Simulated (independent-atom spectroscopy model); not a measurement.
Model calculation of the angle-resolved photoelectron peak ratio of a uniform film on a substrate, with effective attenuation lengths from TPP-2M inelastic mean free paths (nominal band gaps) corrected for elastic scattering by the single-scattering albedo, Dirac-Hartree-Slater cross sections, magic-angle geometry in the dipole approximation. Angles are from the surface normal. Film Ga₂O₃ (5.62 g/cm³) on InP (4.81 g/cm³), photon energy 1253.6 eV, peaks O 1s (film) and In 3d5/2 (substrate).

Attenuation lengths: 1.22 nm for the film peak in the film, 1.35 nm for the substrate peak in the film and 1.61 nm in the substrate.

Q: The model is R = R∞·[1 − exp(−d/(L_f cos θ))]/exp(−d/(L_s cos θ)), with L_f and L_s the lengths of the film and substrate peaks in the film, and R∞ = 0.4547 the ratio of the two bulk signals. How thick is the film?

```
emission angle (°)  film/substrate ratio
                 0                  4.54
                10                  4.72
                20                  5.35
                30                  6.73
                40                  9.79
                45                  12.8
                50                  18.0
                55                  28.4
```

A: d = 3.2 nm. At normal emission 1 − exp(−d/L_f) = 0.927 and exp(−d/L_s) = 0.0928, which gives R ≈ 4.54.
